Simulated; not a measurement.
Input:

Input:
```yaml
crystal:
  lattice:
    - [3.6917470215, 0.0, 0.0]
    - [-1.8458735108, 3.197146705, 0.0]
    - [0.0, 0.0, 6.0949886065]
  atoms:
    - { symbol: Zr, position: [0.0, 0.0, 0.0] }
    - { symbol: S, position: [0.6666666667, 0.3333333333, 0.7643144268] }
    - { symbol: S, position: [0.3333333333, 0.6666666667, 0.2356855732] }
kpoints:
  mp_grid: { grid: [9, 9, 5] }
hamiltonian:
  xc: r2scan
  pseudopotentials: { paw: { folder: ./paw }, kind: paw }
scf:
  occupations: { method: gaussian, width: 0.01 }
relax:
  f_tol: 0.01
  max_steps: 60
  cell: { stress_tol: 0.008 }
output: { eigenvalues: true }
```

Output (shortened):

```
Pseudopotential: Zr, paw, valence charge 12
Pseudopotential: S, paw, valence charge 6
Functional definition: r2SCAN
Crystal: 3 atoms, lattice volume = 71.939 Å³
Basis set: ecut = 500 eV, 1811 PW (Γ), exchange–correlation on 108×108×180 points (64 copies of the dense FFT grid, shifted against one another)
Bands: 16, of which v1, the nominal top of the filled ones, is band 12 counted from 1 (11 counted from 0)
Symmetry: 12 space group operations
Space group: P-3m1 (ITA 164), of the structure as read, at distance tolerance 4.2e-5 Å
k-points: 50 of 405
SCF iter   1: F=—  HF=-6012.652235 eV  |F-HF|=—  |Δ(HF+E_count)|=         —  Δρ=4.22e-2  dr2=3.51e0  dr2_τ=7.69e-2  ethr=3.10e-3  ⟨swp⟩=7.1  Hψ=5082  notcnv=0
preconditioner: auto → Resta (q_TF=auto, 2.272 Å⁻¹)
SCF iter   2: F=—  HF=-6012.145734 eV  |F-HF|=—  |Δ(HF+E_count)|=   5.07e-1  Δρ=2.20e-2  dr2=6.43e-1  dr2_τ=1.58e-2  ethr=3.10e-3  ⟨swp⟩=3.2  Hψ=1717  notcnv=0
SCF iter   3: F=—  HF=-6012.063899 eV  |F-HF|=—  |Δ(HF+E_count)|=   8.18e-2  Δρ=8.09e-3  dr2=7.97e-2  dr2_τ=1.36e-2  ethr=2.68e-3  ⟨swp⟩=2.0  Hψ=1341  notcnv=0
SCF iter   4: F=—  HF=-6012.066659 eV  |F-HF|=—  |Δ(HF+E_count)|=   2.76e-3  Δρ=2.93e-3  dr2=7.32e-3  dr2_τ=2.11e-4  ethr=3.32e-4  ⟨swp⟩=2.7  Hψ=1235  notcnv=0
SCF iter   5: F=—  HF=-6012.068482 eV  |F-HF|=—  |Δ(HF+E_count)|=   1.82e-3  Δρ=5.15e-4  dr2=2.87e-4  dr2_τ=1.55e-5  ethr=3.05e-5  ⟨swp⟩=2.1  Hψ=1344  notcnv=0
SCF iter   6: F=—  HF=-6012.068672 eV  |F-HF|=—  |Δ(HF+E_count)|=   1.90e-4  Δρ=1.27e-4  dr2=1.33e-5  dr2_τ=2.22e-6  ethr=1.20e-6  ⟨swp⟩=2.0  Hψ=1388  notcnv=0
SCF iter   7: F=—  HF=-6012.068678 eV  |F-HF|=—  |Δ(HF+E_count)|=   6.29e-6  Δρ=2.71e-5  dr2=7.08e-7  dr2_τ=1.34e-7  ethr=5.52e-8  ⟨swp⟩=2.1  Hψ=1298  notcnv=0
SCF iter   8: F=-6012.068678 eV  HF=-6012.068678 eV  |F-HF|=1.83e-8  |Δ(HF+E_count)|=   3.20e-7  Δρ=5.78e-6  dr2=3.39e-8  dr2_τ=2.85e-9  ethr=4.17e-10  ⟨swp⟩=7.0  Hψ=4139  notcnv=0
SCF 1 converged in 8 iterations: F = -6012.068678 eV  dr2 = 3.39e-8
relax step   1: F+E_penalty+E_count = -6012.06867841 eV  Δ(F+E_penalty+E_count) = +0.000e0 eV  max|allowed force component| = 3.902e-5 eV/Å  Δτ_max = 0.0000 Å  P = -0.002 GPa  Ω = 71.939 Å³  (8 SCF iters, dr2 threshold 1.00e-7 eV, accepted)
Crystal: 3 atoms, lattice volume = 71.944 Å³
iter 1 solved again at ethr=1.79e-9 eV; its pass at ethr=3.10e-3 eV (dr2=4.31e-7 eV) is discarded
SCF iter   1: F=—  HF=-6012.068677 eV  |F-HF|=—  |Δ(HF+E_count)|=         —  Δρ=1.97e-5  dr2=3.49e-7  dr2_τ=9.65e-7  ethr=1.79e-9  ⟨swp⟩=3.0  Hψ=6360  notcnv=0
preconditioner: auto → Resta (q_TF=auto, 2.272 Å⁻¹)
SCF iter   2: F=—  HF=-6012.068678 eV  |F-HF|=—  |Δ(HF+E_count)|=   1.36e-6  Δρ=1.03e-5  dr2=5.23e-8  dr2_τ=5.81e-9  ethr=1.45e-9  ⟨swp⟩=2.0  Hψ=1308  notcnv=0
SCF iter   3: F=—  HF=-6012.068678 eV  |F-HF|=—  |Δ(HF+E_count)|=   3.30e-8  Δρ=4.25e-6  dr2=1.01e-8  dr2_τ=9.65e-10  ethr=2.18e-10  ⟨swp⟩=2.2  Hψ=1294  notcnv=0
SCF iter   4: F=—  HF=-6012.068678 eV  |F-HF|=—  |Δ(HF+E_count)|=   1.02e-8  Δρ=5.44e-7  dr2=3.03e-10  dr2_τ=4.08e-11  ethr=4.23e-11  ⟨swp⟩=2.0  Hψ=1100  notcnv=0
SCF iter   5: F=-6012.068678 eV  HF=-6012.068678 eV  |F-HF|=1.36e-11  |Δ(HF+E_count)|=  2.84e-10  Δρ=1.38e-7  dr2=2.05e-11  dr2_τ=5.47e-13  ethr=1.10e-12  ⟨swp⟩=5.0  Hψ=3152  notcnv=0
SCF 2 converged in 5 iterations: F = -6012.068678 eV  dr2 = 2.05e-11
relax step   2: F+E_penalty+E_count = -6012.06867844 eV  Δ(F+E_penalty+E_count) = -3.471e-8 eV  max|allowed force component| = 6.506e-4 eV/Å  Δτ_max = 0.0001 Å  P = +0.005 GPa  Ω = 71.944 Å³  energy of the carried Pulay correction = -9.723e-7 eV  (5 SCF …
Crystal: 3 atoms, lattice volume = 71.970 Å³
iter 1 solved again at ethr=5.50e-9 eV; its pass at ethr=3.10e-3 eV (dr2=1.32e-6 eV) is discarded
SCF iter   1: F=—  HF=-6012.068669 eV  |F-HF|=—  |Δ(HF+E_count)|=         —  Δρ=2.81e-5  dr2=1.29e-6  dr2_τ=3.30e-6  ethr=5.50e-9  ⟨swp⟩=3.3  Hψ=6119  notcnv=0
preconditioner: auto → Resta (q_TF=auto, 2.272 Å⁻¹)
SCF iter   2: F=—  HF=-6012.068673 eV  |F-HF|=—  |Δ(HF+E_count)|=   3.78e-6  Δρ=1.55e-5  dr2=2.24e-7  dr2_τ=1.37e-8  ethr=5.37e-9  ⟨swp⟩=2.0  Hψ=1308  notcnv=0
SCF iter   3: F=—  HF=-6012.068673 eV  |F-HF|=—  |Δ(HF+E_count)|=   9.81e-9  Δρ=4.94e-6  dr2=4.23e-8  dr2_τ=3.96e-9  ethr=9.34e-10  ⟨swp⟩=2.0  Hψ=1164  notcnv=0
SCF iter   4: F=—  HF=-6012.068673 eV  |F-HF|=—  |Δ(HF+E_count)|=  1.15e-10  Δρ=2.02e-6  dr2=5.53e-9  dr2_τ=9.91e-11  ethr=1.76e-10  ⟨swp⟩=2.7  Hψ=1148  notcnv=0
SCF iter   5: F=—  HF=-6012.068673 eV  |F-HF|=—  |Δ(HF+E_count)|=   1.20e-9  Δρ=5.04e-7  dr2=1.84e-10  dr2_τ=4.99e-11  ethr=2.30e-11  ⟨swp⟩=2.2  Hψ=1138  notcnv=0
SCF iter   6: F=—  HF=-6012.068673 eV  |F-HF|=—  |Δ(HF+E_count)|=  2.79e-10  Δρ=1.29e-7  dr2=1.44e-11  dr2_τ=5.16e-13  ethr=7.65e-13 (applied; sched 1.00e-12)  ⟨swp⟩=2.0  Hψ=1200  notcnv=0
SCF iter   7: F=-6012.068673 eV  HF=-6012.068673 eV  |F-HF|=2.73e-12  |Δ(HF+E_count)|=  1.27e-11  Δρ=1.82e-8  dr2=2.98e-13  dr2_τ=9.74e-15  ethr=1.00e-12  ⟨swp⟩=4.8  Hψ=4010  notcnv=0
SCF 3 converged in 7 iterations: F = -6012.068673 eV  dr2 = 2.98e-13
relax step   3: F+E_penalty+E_count = -6012.06867326 eV  Δ(F+E_penalty+E_count) = +5.182e-6 eV  max|allowed force component| = 2.709e-4 eV/Å  Δτ_max = 0.0005 Å  P = +0.004 GPa  Ω = 71.970 Å³  energy of the carried Pulay correction = -6.911e-6 eV  (7 SCF iters, accepted)
Crystal: 3 atoms, lattice volume = 71.970 Å³
iter 1 solved again at ethr=1.28e-6 eV; its pass at ethr=3.10e-3 eV (dr2=3.07e-4 eV) is discarded
SCF iter   1: F=—  HF=-6012.068682 eV  |F-HF|=—  |Δ(HF+E_count)|=         —  Δρ=2.45e-6  dr2=4.76e-9  dr2_τ=1.69e-9  ethr=1.28e-6  ⟨swp⟩=3.1  Hψ=7295  notcnv=0
preconditioner: auto → Resta (q_TF=auto, 2.272 Å⁻¹)
SCF iter   2: F=—  HF=-6012.068681 eV  |F-HF|=—  |Δ(HF+E_count)|=   9.94e-7  Δρ=1.25e-6  dr2=1.93e-9  dr2_τ=5.23e-10  ethr=1.98e-11  ⟨swp⟩=4.2  Hψ=2247  notcnv=0
SCF iter   3: F=—  HF=-6012.068681 eV  |F-HF|=—  |Δ(HF+E_count)|=  2.43e-10  Δρ=8.50e-7  dr2=6.77e-10  dr2_τ=8.99e-11  ethr=8.03e-12  ⟨swp⟩=1.0  Hψ=800  notcnv=0
SCF iter   4: F=—  HF=-6012.068681 eV  |F-HF|=—  |Δ(HF+E_count)|=  5.18e-11  Δρ=2.88e-7  dr2=7.25e-11  dr2_τ=1.49e-11  ethr=2.82e-12  ⟨swp⟩=2.0  Hψ=1059  notcnv=0
SCF iter   5: F=-6012.068681 eV  HF=-6012.068681 eV  |F-HF|=3.64e-12  |Δ(HF+E_count)|=  2.73e-12  Δρ=4.21e-8  dr2=7.11e-13  dr2_τ=9.60e-14  ethr=1.00e-12  ⟨swp⟩=5.0  Hψ=4222  notcnv=0
SCF 4 converged in 5 iterations: F = -6012.068681 eV  dr2 = 7.11e-13
relax step   4: F+E_penalty+E_count = -6012.06868111 eV  Δ(F+E_penalty+E_count) = -7.848e-6 eV  max|allowed force component| = 2.680e-4 eV/Å  Δτ_max = 0.0000 Å  P = +0.004 GPa  Ω = 71.970 Å³  stress off target by 4.23e-3 GPa  SCF on the basis re-selected at …
basis re-selected at this cell: Δ(F+E_penalty+E_count) = -7.848e-6 eV, ΔP = +0.000 GPa vs the last step
the relaxation is at rest under the 12 symmetry operations that the run kept from its start: a minimum is not shown …
SCF converged after 5 iterations
Stability not checked: this state was not tested for a lower state beside it, because too few of the mixer's solves of this state at the end of the SCF gave a …
Free energy (F): -6012.068681 eV
Harris-Foulkes:  -6012.068681 eV  (|F-HF|=3.64e-12)
Internal energy: -6012.068681 eV  (E = F + TS)
E sigma→0 (E₀):  -6012.068681 eV
Fermi energy:    6.755362 eV
--- Per-component energies (eV) ---
  E_band       = -199.267286
  E_kinetic    = 525.329631
  E_local      = -1393.324808  (includes V_loc(G=0)·N_el)
  E_nonlocal   = 140.681158
  E_hartree    = 501.923413
  E_xc         = -317.600648
  E_vxc        = -380.965581  (∫ρ·V_xc dr)
  E_paw        = -4214.813005  (= ΣΔE_a)
  E_vpaw       = -115.265448  (= ΣTr[D̂ρ^β])
  E_aug_tail   = -0.000009  (compensation charges beyond the density's cutoff)
  E_vtau       = 20.430939  (kinetic-family band-sum trace: ∫τ·v_τ [+ j·A + Jᵃ·Aᵃ] dr)
  E_ewald      = -1253.880137
  E_core_change = -0.384275  (= ΣΔE_core)
  E_smearing   =  0.000000  (= −TS)
  E_closure    = 0.000000  (closes the sum)
  Σ components = -6012.068681   (vs F -6012.068681, Δ=0.00e0)
  [band-id]    e_kinetic+e_local+e_nonlocal+2·e_hartree+e_vxc+e_vpaw+e_augmentation_tail+e_vtau = -199.267293   (vs E_band -199.267286, Δ=-6.11e-6)
--- Forces (eV/Å), atoms counted from 1 ---
  atom   1  Zr     0.00000000     0.00000000     0.00000000
  atom   2  S      0.00000000     0.00000000    -0.00026796
  atom   3  S      0.00000000     0.00000000     0.00026796
  max |Σ_I F_I| component: 3.70e-17 eV/Å
--- Stress (GPa, compression-positive) ---
        0.004230       0.000000       0.000000
        0.000000       0.004230       0.000000
        0.000000       0.000000       0.003258
  P = ⅓ Tr σ = 0.0039 GPa (0.039 kbar)
--- Band table (eV; the first three rows and the last of 50) ---
  k-point 0: bands = ["-44.5916", "-21.9148", "-21.7660", "-21.7660", "-7.0237", "-5.5933", "1.8314", "3.1932", "3.1932", "5.9712", "5.9712", "5.9853", "7.9834", "7.9834", "8.8878", "11.4417"]
  k-point 1: bands = ["-44.5916", "-21.9149", "-21.7660", "-21.7660", "-6.9718", "-5.6777", "2.0683", "3.2017", "3.2017", "5.5016", "5.9406", "5.9406", "7.9754", "7.9754", "9.0536", "11.5297"]
  k-point 2: bands = ["-44.5916", "-21.9151", "-21.7660", "-21.7660", "-6.8722", "-5.8283", "2.5855", "3.2157", "3.2157", "4.6787", "5.8917", "5.8917", "7.9624", "7.9624", "9.2215", "11.6789"]
  k-point 49: bands = ["-44.5708", "-21.9418", "-21.9418", "-21.8489", "-5.7618", "-5.7618", "2.6381", "2.6381", "2.9480", "4.2469", "4.2548", "4.2548", "8.7209", "9.4120", "9.4120", "11.8475"]
--- Relaxed structure (3 steps of the walk, 3 accepted, 1 SCFs on fresh bases) ---
  F+E_penalty+E_count = -6012.06868111 eV   max|allowed force component| = 2.680e-4 eV/Å   (the final SCF, on the basis selected at the relaxed cell)
  cell:  # Å, volume = 71.9697 Å³
    - [3.691459538129989, 2.88652819623577e-11, 1.2706386700300526e-19]
    - [-1.8457297690899925, 3.1968977370485083, 0.0]
    - [2.0977949387240736e-19, 0.0, 6.098501016215773]
  atoms:
    - { symbol: Zr, position: [0.0, 0.0, 2.263919769706678e-70] }
    - { symbol: S, position: [0.6666666666666665, 0.33333333333333337, 0.7644268152752549] }
    - { symbol: S, position: [0.3333333333333333, 0.6666666666666666, 0.2355731847247448] }
```

Cost: roughly 40 core-seconds on shared cores.

The cell was relaxed with r²SCAN under the symmetry of its start. The run is not spin-polarised. A crystal of weakly bound layers computed without a dispersion correction: the cell and the soft elastic constants depend strongly on that. Scalar-relativistic: spin–orbit coupling is off unless named, which matters more the heavier the elements.

Potentials: the earlier of the program's two PAW sets. The files were generated under PBE; for other functionals the program regenerates the frozen cores, and for LDA and PBEsol the local potential too.

The program is a plane-wave DFT code.
